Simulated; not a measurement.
Question: Each is relaxed and computed with an electronic-structure code at the PBE level (PAW). Which is the only metal?
A) PbI2, fluorite
B) GeSe, wurtzite
C) HfGe2, fluorite
D) HfO2, CdI2 type

Answer: C, HfGe2, fluorite. HfGe2: metal; HfO2: gap 4.76 eV (indirect); PbI2: gap 1.68 eV (indirect); GeSe: gap 0.91 eV (indirect). Constructed cells (a structure type filled with these elements, in neither database checked): HfGe2, fluorite; HfO2, CdI2 type; PbI2, fluorite; GeSe, wurtzite. Not the usual ambient phase: HfGe2, fluorite (the known compound is orthorhombic, ZrSi2 type); HfO2, CdI2 type; PbI2, fluorite; GeSe, wurtzite. Weakly bound layers, chains or molecules computed without a dispersion correction, so cells and soft constants are ill determined: HfO2, CdI2 type. All cells were relaxed under the symmetry of their starts (and spin orders); stability against distortions was not tested throughout. Rows with no word on spin ran without spin polarisation. Spin–orbit coupling is left out wherever it is not named.

Potentials: the later of the program's two PAW sets.
